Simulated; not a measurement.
CuI in space group P4/nmm (No. 129; Cu on 2b, I on 2c) at seven volumes, LDA (plane waves, PAW), shape and atoms relaxed at each. One row is withheld.

| V (Å³/atom) | P (GPa) | gap on the k-mesh (eV) |
|---|---|---|
| 22.024 | 3.23 | 1.48 |
| 22.750 | 1.83 | 1.48 |
| 23.476 | 0.77 | 1.48 |
| 24.202 | 0.00 | 1.49 |
| 24.928 | -0.55 | 1.49 |
| 25.654 | -0.85 | 1.50 |
| 26.381 | ? | ? |

### Question
Fit the shown pressures and predict the withheld one.

### Answer
P = (3/2)B₀(x^(7/2) − x^(5/2))[1 + (3/4)(B′ − 4)(x − 1)] with x = (V₀/V)^(2/3). Least squares on the six rows gives V₀ = 24.207 Å³/atom, B₀ = 21.1 GPa, B′ = 11.11. At V = 26.381, x = 0.9443 and P = -1.07 GPa. The run itself gave -1.02 GPa.

### Question
Do the same for the gap.

### Answer
A parabola in y = ln(V/V₀) gives E_g = 1.49 + (0.2)y + (1)y² eV; at y = 0.0860 that is 1.51 eV. The run gave 1.52 eV.

A made-up cell: these elements were put on the sites of a structure type; the Crystallography Open Database copy checked does not list it. It is not the phase usual at ambient conditions (space group No. 216). The cell was relaxed with LDA under the symmetry of its start; of distortions, only those at the zone centre were tested, and some modes there are weakly imaginary. The run is not spin-polarised. A crystal of weakly bound layers computed without a dispersion correction: the cell and the soft elastic constants depend strongly on that. Spin–orbit coupling is left out wherever it is not named.

Potentials: the earlier of the program's two PAW sets. The files were generated under PBE; for other functionals the program regenerates the frozen cores, and for LDA and PBEsol the local potential too.
